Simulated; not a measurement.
# Structure search for SiSbTe2

Level of theory: DFT PBE, scalar-relativistic, plane waves, PAW. Settings: cutoff 420 eV, Γ-centred meshes spaced at most about 0.3 Å⁻¹, and about 0.25 Å⁻¹ or finer for metals (2π included), Gaussian smearing. No spin polarisation.

Energies over the elements count from the elements' standard structures at the same level, with no fitted energy shifts.

Temperature and zero-point effects are left out. The comparison covers the computed candidates alone. These runs have no spin–orbit coupling, which can matter for Sb and Te. In P-3m1, P-4m2, P6/mmm an odd number of electrons in the primitive cell allows no gap without spin; a larger cell or a magnetic state could open one. The reference form of Te is held partly by dispersion forces, which this level lacks.

Invented guesses were relaxed alike, and ends that match in structure were merged. ΔE counts from the first row. Coordination counts all near atoms (for each partner element, those within 1.25 times its shortest distance or 1.15 times the sum of covalent radii, where it is the nearest in units of that sum or under 1.3; a plus sign parts groups by distance over the sum of covalent radii). The ends were matched against large subsets of the Crystallography Open Database and the Materials Project, so a missing match doesn't prove that a structure is unreported.

```
#         reached from  type and space group  atoms  Å³/atom        coordination  ΔE (meV/atom)  gap on mesh (eV)  in databases
1          random cell       P-3m1 (No. 164)      4     27.2    Si 6, Sb 6, Te 6              0              0.00      no match
2  AlGaN2 type (P-4m2)       P-4m2 (No. 115)      4     32.6    Si 4, Sb 4, Te 4             90              0.00      no match
3          random cell      P6/mmm (No. 191)      4     32.4  Si 2+6, Sb 2, Te 6            453              0.00      no match
```

The lowest: Space group P-3m1 (No. 164), trigonal, a = 3.938 Å, c = 8.104 Å. Around Si lie 6 Te at 2.86 Å, 6 Si at 3.94 Å and 2 Sb at 4.05 Å; around Sb lie 6 Te at 3.24 Å, 6 Sb at 3.94 Å and 2 Si at 4.05 Å; Te is surrounded by 3 Si at 2.86 Å and 3 Sb at 3.24 Å. Its energy over the elements is +0.21 eV/atom. The separate elements lie lower, so it is unstable against them. An observed structure of this formula, if there is one, may be missing.

```xyz
4
Lattice="3.9379 0.0000 0.0000 -1.9689 3.4103 0.0000 0.0000 0.0000 8.1045" Properties=species:S:1:pos:R:3 pbc="T T T"
Si    0.0000    0.0000    4.0522
Sb    0.0000    0.0000    0.0000
Te    0.0000    2.2735    5.7954
Te    1.9689    1.1368    2.3090
```

The second: Space group P-4m2 (No. 115), tetragonal, a = 3.904 Å, c = 8.557 Å. Si is surrounded by 4 Te at 2.69 Å; Sb is surrounded by 4 Te at 3.12 Å and 4 Sb at 3.90 Å; Te has 2 Si at 2.69 Å and 2 Sb at 3.12 Å. Counting all near atoms, the first has Si 6, Sb 6, Te 6 and the second has Si 4, Sb 4, Te 4. Cells relaxed within their symmetry can be saddle points.

```yaml
crystal:
  lattice:
    - [3.90404, 0.00000, 0.00000]
    - [0.00000, 3.90404, 0.00000]
    - [0.00000, 0.00000, 8.55700]
  atoms:
    - { symbol: Si, position: [0.50000, 0.50000, 0.50000] }
    - { symbol: Sb, position: [0.00000, 0.00000, 0.00000] }
    - { symbol: Te, position: [0.50000, 0.00000, 0.71626] }
    - { symbol: Te, position: [0.00000, 0.50000, 0.28374] }
```

Some candidate types were left out of the draw beforehand, so a known form may be missing.
